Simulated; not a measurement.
The layers that confine heat around a phase-change memory cell, and thermal barrier coatings, want the lowest attainable thermal conductivity.

MgO serves as the reference. High-temperature limit of the Cahill–Pohl model. A layer 20 nm thick carries 2 GW/m².

Computed with a plane-wave PAW program. v_l, v_t, Young's modulus: PBEsol, elastic tensor, Hill average; volume per atom: PBEsol, relaxed cell; gap: PBEsol.

Runs started from generated or typed cells of the structure named: Ge3N4; MgO. No claim is made that these are known or stable phases: GaAl2N3 (Cm, mS24); Ga3AlN4 (P-43m, cP8). Over 15 meV/atom above the lowest phase of their formula at hand: Ge3N4 (50 meV/atom, PBEsol). Spin–orbit coupling is left out unless named; it moves the gap of GaAl2N3 (Cm, mS24), Ga3AlN4 (P-43m, cP8), Ge3N4 by under 0.05 eV.

Model: κ_min = k_B n^(2/3)(v_l + 2v_t)/2.48 = 0.5567 (v_l + 2v_t)/V^(2/3); drop = flux × thickness/κ_min; relative value = κ_min/κ_min,ref.

```tsv
crystal	v_l (km/s)	v_t (km/s)	V (Å³/atom)	Young's modulus (GPa)	E_g (eV)	κ_min (W/(m·K))	temperature drop (K)	κ_min (relative)
GaAl2N3 (Cm, mS24)	9.06	5.18	10.77	287	3.26	2.217	18	1.20
Ga3AlN4 (P-43m, cP8)	7.86	4.46	11.15	273	2.29	1.872	21	0.70
Ge3N4 (Fd-3m)	8.36	5.06	9.96	405	2.12	2.222	18	0.83
β-Si3N4	11.21	6.09	10.47	304	4.19	2.721	15	1.02
MgO (rock salt), reference	9.53	5.92	9.36	298	4.62	2.679	15	1.00
```

Check the column «κ_min (relative)» against the rules: one row is wrong. Find and correct it.

The row of GaAl2N3 (Cm, mS24) shows 1.20. From its own inputs, relative κ_min: 2.217/2.679 = 0.83. The other rows agree with the rules.

With the correction: In order of relative κ_min, lowest first: Ga3AlN4 (P-43m, cP8) (0.70 ± 0.016), GaAl2N3 (Cm, mS24) (0.83 ± 0.018) ≈ Ge3N4 (0.83 ± 0.019), MgO (1.00 ± 0.022) ≈ β-Si3N4 (1.02 ± 0.023). The ± follows from allowances picked for this note (v_l 3 %, v_t 3 %, volume per atom 1 %), carried to first order and added in quadrature, each row's own inputs moving alone; ≈ joins neighbours closer than their two ± added in quadrature. On this figure 3 of 4 candidates do clearly better than the reference.

κ_min estimates the floor for disordered forms near or above the Debye temperature; it is no prediction for the crystal, which as a rule conducts more, and far more where bonds are stiff. Only crystals with gaps over 1.2 eV at this level were drawn, so that electrons carry little heat when undoped. Where several phases of a formula are at hand, those over 0.1 eV/atom above the lowest were not drawn (by r²SCAN where it compared them, else by the largest value; a layered or molecular lowest phase counts only with a dispersion term); other phases could lie lower still. Crystals of Pb, Bi, Tl or Hg, those whose gap spin–orbit coupling moves by over 0.3 eV, and those of Te, I or Sb with no such test at hand were not drawn. Rows were sampled with a lean to familiar crystals, related or not, whatever their agreement with measurement; tables with many equal figures were not kept. Limits of the draw: no hydrogen; for moduli and speeds, an anisotropy index under 2.5, no layered crystals; no unfamiliar magnets, and cubic perovskites only if shown or known to be stable. As a rule kept out of such tables: 4f compounds, open-shell compounds run without a Hubbard term, cells found unstable in the tests at hand, cells close to a higher symmetry, and runs set to a pressure or over 12 % in volume from the crystal's fullest run.
